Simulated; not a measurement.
A distorted cell of SiS₂ (SiS2 type, space group Ibam):

```xyz
6
Lattice="-3.1830 5.5567 2.7963 3.1830 -5.5567 2.7963 3.1830 5.5567 -2.7963" Properties=species:S:1:pos:R:3 pbc="T T T"
S      1.8424     4.2195     3.0200
S      1.1556    -1.1527     2.7963
S      2.0274     6.7093     0.0000
S      1.1556     1.1527     0.0000
Si     0.0000     0.0000     4.1944
Si     0.0000     0.0000     1.3981
```

Calculation: PBE (plane waves to 420 eV, PAW, scalar-relativistic). k mesh 6×6×6 (Γ-centred), Fermi-Dirac smearing 0.05 eV. The energy includes the smearing's −TS. Stress and pressure are positive under compression. SiS2 was relaxed with its symmetry unable to fall. This is the known structure of chains of edge-sharing SiS₄ tetrahedra. Dispersion holds the chains together and PBE lacks it, so the relaxed cell is much too large.

Question: What forces act on the atoms (eV/Å, Cartesian)?

Answer: 
```tsv
atom	Fx	Fy	Fz
S1	2.111	2.118	-1.071
S2	0.124	0.032	0.345
S3	0.029	0.122	0.336
S4	-0.328	-0.319	0.032
Si5	-0.949	-0.953	0.583
Si6	-0.986	-0.999	-0.225
```

Question: Give the stress tensor in GPa and the pressure.

Answer: 
```
  -2.51    -2.69     1.19
  -2.69    -2.50     1.17
   1.19     1.17    -1.43
```
The pressure, a third of the trace, is -2.15 GPa.

Question: In it atom 1 sits (-0.185, -0.185, 0.224) Å away from its relaxed site. What is its energy relative to the relaxed cell?

Answer: 617 meV/cell.

(A displaced cell: forces are minus the slopes of the energy, force constants its curvatures, and phonons follow from these.)
